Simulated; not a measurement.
input.yaml:

```yaml
crystal:
  lattice:
    - [-2.1302803351, 2.1302803351, 4.380384058]
    - [2.1302803351, -2.1302803351, 4.380384058]
    - [2.1302803351, 2.1302803351, -4.380384058]
  atoms:
    - { symbol: Ra, position: [0.0, 0.0, 0.0] }
    - { symbol: Pd, position: [0.6620107398, 0.6620107398, 0.0] }
    - { symbol: Pd, position: [0.3379892602, 0.3379892602, 0.0] }
basis:
  ecutwfc: 600
  ecutrho_ratio: 5
kpoints:
  mp_grid: { grid: [10, 10, 10] }
hamiltonian:
  xc: pbesol
scf:
  occupations: { method: gaussian, width: 0.05 }
output:
  forces: true
  stress: true
  eigenvalues: true
relax:
  f_tol: 0.01
  max_steps: 40
  cell: { stress_tol: 0.1, fix: [volume] }
```

The start was a prototype's sites filled with these elements, not a measured cell.

Problem. Predict the main results.

Solution. Energy lowered by 0.3 meV/atom, pressure -4.5 GPa, gap on the mesh zero (metallic) (PBEsol, scalar-relativistic).

The output:

```
Pseudopotentials: kind: paw
Pseudopotential: Ra, paw, valence charge 20, recommended cutoff 540 eV (normal), Ra.paw
Pseudopotential: Pd, paw, valence charge 18, recommended cutoff 420 eV (normal), Pd.paw
Crystal: 3 atoms, lattice volume = 79.514 Å³
Basis set: ecut = 600 eV, 2649 PW (Γ), exchange–correlation on 96×96×96 points (8 copies of the dense FFT grid, shifted against one another)
Bands: 34, of which v1, the nominal top of the filled ones, is band 28 counted from 1 (27 counted from 0)
Symmetry: 16 space group operations
Space group: I4/mmm (ITA 139), of the structure as read, at distance tolerance 4.3e-5 Å
k-points: 102 of 1000
Initial density: superposition of atomic densities (chi_scale 0.1, normalization cell, long waves kept (reshape's long-wave potential 0.00 eV rms))
Initial wavefunctions: pseudopotential atomic-orbital guess
Functional: x = pbesol(κ = 0.804, μ = 0.12346), c = pbesol(β = 0.046)
```

```
SCF iter   1: F=—  HF=-29020.937763 eV  |F-HF|=—  |Δ(HF+E_count)|=         —  Δρ=3.73e-1  dr2=1.98e2
SCF iter   2: F=—  HF=-29001.142523 eV  |F-HF|=—  |Δ(HF+E_count)|=    1.98e1  Δρ=9.28e-2  dr2=1.43e1
SCF iter   3: F=—  HF=-28999.207079 eV  |F-HF|=—  |Δ(HF+E_count)|=    1.94e0  Δρ=3.25e-2  dr2=2.19e0
SCF iter   4: F=—  HF=-28998.660831 eV  |F-HF|=—  |Δ(HF+E_count)|=   5.46e-1  Δρ=6.31e-3  dr2=4.96e-2
SCF iter   5: F=—  HF=-28998.651919 eV  |F-HF|=—  |Δ(HF+E_count)|=   8.91e-3  Δρ=2.71e-3  dr2=1.62e-2
SCF iter   6: F=—  HF=-28998.647210 eV  |F-HF|=—  |Δ(HF+E_count)|=   4.71e-3  Δρ=9.20e-4  dr2=1.33e-3
SCF iter   7: F=—  HF=-28998.646988 eV  |F-HF|=—  |Δ(HF+E_count)|=   2.21e-4  Δρ=2.98e-4  dr2=1.69e-4
SCF iter   8: F=—  HF=-28998.646952 eV  |F-HF|=—  |Δ(HF+E_count)|=   3.62e-5  Δρ=6.26e-5  dr2=3.21e-6
SCF iter   9: F=—  HF=-28998.646979 eV  |F-HF|=—  |Δ(HF+E_count)|=   2.66e-5  Δρ=1.32e-5  dr2=1.60e-7
SCF iter  10: F=-28998.646979 eV  HF=-28998.646979 eV  |F-HF|=7.71e-9  |Δ(HF+E_count)|=   3.19e-8  Δρ=4.42e-6  dr2=1.51e-8
...
SCF 1 converged in 10 iterations: F = -28998.646979 eV  dr2 = 1.51e-8
SCF 2 converged in 6 iterations: F = -28998.647685 eV  dr2 = 8.62e-10
SCF 3 converged in 6 iterations: F = -28998.647995 eV  dr2 = 1.67e-9
...
SCF iter   6: F=-28998.647995 eV  HF=-28998.647995 eV  |F-HF|=3.64e-12  |Δ(HF+E_count)|=    0.00e0  Δρ=1.23e-8  dr2=1.12e-13
SCF iter   7: F=-28998.647995 eV  HF=-28998.647995 eV  |F-HF|=7.28e-12  |Δ(HF+E_count)|=  7.28e-12  Δρ=3.31e-9  dr2=1.05e-14
SCF iter   8: F=-28998.647995 eV  HF=-28998.647995 eV  |F-HF|=7.28e-12  |Δ(HF+E_count)|=  3.64e-12  Δρ=7.40e-10  dr2=7.75e-16
SCF 4 converged in 8 iterations: F = -28998.647995 eV  dr2 = 7.75e-16
```

```
SCF converged after 8 iterations
Free energy (F): -28998.647995 eV
E sigma→0 (E₀):  -28998.647449 eV
Entropy (-TS):   -0.001092 eV (-0.364 meV/atom)
Fermi energy:    13.280989 eV
--- Forces (eV/Å), atoms counted from 1 ---
  atom   1  Ra     0.00000000     0.00000000     0.00000000
  atom   2  Pd     0.00000000     0.00000000     0.00443115
  atom   3  Pd     0.00000000     0.00000000    -0.00443115
--- Stress (GPa, compression-positive) ---
       -4.504486       0.000000       0.000000
        0.000000      -4.504486       0.000000
        0.000000       0.000000      -4.482139
  P = ⅓ Tr σ = -4.4970 GPa (-44.970 kbar)
--- Relaxed structure (3 steps of the walk, 3 accepted, 1 SCFs on fresh bases) ---
  F+E_penalty+E_count = -28998.64799511 eV   max|allowed force component| = 4.431e-3 eV/Å   (the final SCF, on the basis selected at the relaxed cell)
  cell:  # Å, volume = 79.5144 Å³
    - [-2.13676, 2.13676, 4.35385]
    - [2.13676, -2.13676, 4.35385]
    - [2.13676, 2.13676, -4.35385]
  atoms:
    - { symbol: Ra, position: [0.00000, 0.00000, 0.00000] }
    - { symbol: Pd, position: [0.66078, 0.66078, 0.00000] }
    - { symbol: Pd, position: [0.33922, 0.33922, 0.00000] }
```

Absolute energies hang on the potentials; compare differences alone.

For elements this heavy, spin–orbit coupling would shift levels and gaps; it isn't included here.

Wall time of the runs with 3 atoms in the input: PBEsol single point, 40 s; PBEsol fixed-volume relaxation, 54 s. They ran on 4 threads (processor not recorded). This isn't a like-for-like benchmark. The program was a development build.
